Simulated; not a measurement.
In PBE (plane waves, PAW), HfGeSe in the tetragonal phase (P4/nmm; Hf on 2c, Ge on 2a, Se on 2c) relaxes to a = 3.728 Å, c = 8.246 Å. Against the elements it lies at -0.93 eV/atom, with no fitted shifts.

Electronic character: metallic (no gap).

The first step of the workflow began from a Materials Project structure, measured or hypothetical; the Crystallography Open Database files this formula in space group No. 129, but the cells were not matched. Whether it is the stable phase at ambient conditions was not checked. Symmetry was held in the PBE relaxation; whether a distortion lowers the energy is not shown. No spin polarisation was allowed. The references are the lowest solids computed at this level, not always the standard phases. Scalar-relativistic: spin–orbit coupling is off unless named, which matters more the heavier the elements.

Potentials: the earlier of the program's two PAW sets.
